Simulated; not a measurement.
Stress against strain in P

```xyz
1
Lattice="4.2729 0.0000 0.0000 0.0000 4.2729 0.0000 0.0000 0.0000 4.3780" Properties=species:S:1:pos:R:3 pbc="T T T"
P     0.0000    0.0000    0.0000
```

The geometry is COD entry 1534547, unchecked; take it as a test cell.

Method: DFT, PBEsol, all-electron LAPW, scalar-relativistic.

The runs use a Γ-centred 10×10×9 k mesh, Fermi–Dirac smearing of 0.08 eV, basis error target 0.25 meV/atom, no spin polarisation.

The strain is applied along the Cartesian axes of the cell as listed (the other components stay zero). Fractional coordinates are held (clamped ions).

σ is the change of stress from the unstrained cell, whose pressure is -3.78 GPa (positive in compression); in σ tension is positive, so slopes are stress–strain coefficients at that pressure. In a metal the k mesh adds noise.

Only quantities that a quadratic follows smoothly over the whole series are listed; rougher ones are left out.

| εzz | σzz (GPa) | σxx (GPa) |
| --- | --- | --- |
| -0.0200 | 0.42 | 0.06 |
| -0.0100 | 0.20 | 0.03 |
| 0.0000 | 0.00 | 0.00 |
| 0.0200 | -0.39 | -0.06 |

Question: Fit the series and read off the stiffness at zero strain.

Answer: Least-squares fits y = p0 + p1 x + p2 x² to the rows give σzz (GPa): p1 = -20.2, p2 = 43; σxx (GPa): p1 = -3, p2 = -2.7e-14. So C33 = -20 GPa and C13 = -3 GPa, for these axes.

Question: One run, at εzz = 0.0100, is withheld. Predict its row.

Answer: The fits give -0.20, -0.03; the run gave -0.20, -0.03.

Time and hardware: 5 timed runs behind this took 4.3 to 6.8 s of wall time each (median 4.7 s), on one thread of Arm Neoverse V2 or Intel Xeon Platinum 8488C (Sapphire Rapids). Launch command: `dft run input.yaml --threads 1 --pin off --max-ram 3072MiB --backend cpu --events-out ev --progress --plain --runs-dir out`. The hosts were shared with other jobs. The program was a development build.
